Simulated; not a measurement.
An input:

Input:
```yaml
crystal:
  lattice:
    - [3.2334524941, 0.0, 0.0]
    - [0.0, 9.3020757111, 0.0]
    - [-0.0019501588, 0.0, 7.6933066651]
  atoms:
    - { symbol: Sn, position: [0.0000367837, 0.8166579193, 0.1052749184] }
    - { symbol: Sn, position: [0.9999632163, 0.1833420807, 0.8947250816] }
    - { symbol: Sn, position: [0.9999632163, 0.3166579193, 0.3947250816] }
    - { symbol: Sn, position: [0.0000367837, 0.6833420807, 0.6052749184] }
    - { symbol: Sn, position: [0.5, 0.5, 0.0] }
    - { symbol: Sn, position: [0.5, 0.0, 0.5] }
    - { symbol: O, position: [0.5000534203, 0.6728068344, 0.1678152644] }
    - { symbol: O, position: [0.4999465797, 0.3271931656, 0.8321847356] }
    - { symbol: O, position: [0.4999465797, 0.1728068344, 0.3321847356] }
    - { symbol: O, position: [0.5000534203, 0.8271931656, 0.6678152644] }
    - { symbol: O, position: [0.99995286, 0.8962303424, 0.3777272252] }
    - { symbol: O, position: [0.00004714, 0.1037696576, 0.6222727748] }
    - { symbol: O, position: [0.00004714, 0.3962303424, 0.1222727748] }
    - { symbol: O, position: [0.99995286, 0.6037696576, 0.8777272252] }
kpoints:
  mp_grid: { grid: [9, 3, 4] }
hamiltonian:
  xc: r2scan
  pseudopotentials: { paw: { folder: ./paw }, kind: paw }
scf:
  occupations: { method: gaussian, width: 0.01 }
relax:
  f_tol: 0.002
  max_steps: 60
  cell: { stress_tol: 0.015 }
output: { eigenvalues: true }
```

**Question.** How many symmetry operations and irreducible k-points will the run report?

**Answer.** 4 operations, 38 of 108 k-points.

**Question.** With a cutoff of 500 eV, how many plane waves at Γ?

**Answer.** 5843.

It took around 9 core-minutes (rough) on shared server cores.

Space group Pbam only approximately: the cell is slightly sheared and the atoms sit slightly off the mirror planes, so the run keeps monoclinic symmetry, with half of Pbam's operations. The start of the workflow was typed in or built on a structure type; neither database checked (COD, Materials Project) lists it. Whether it is the stable phase at ambient conditions was not checked. The cell was relaxed with r²SCAN under the symmetry of its start; its stability against distortions is not shown here. Spin–orbit coupling is left out wherever it is not named.

Potentials: the earlier of the program's two PAW sets. The files were generated under PBE; for other functionals the program regenerates the frozen cores, and for LDA and PBEsol the local potential too.

The program is a plane-wave DFT code.
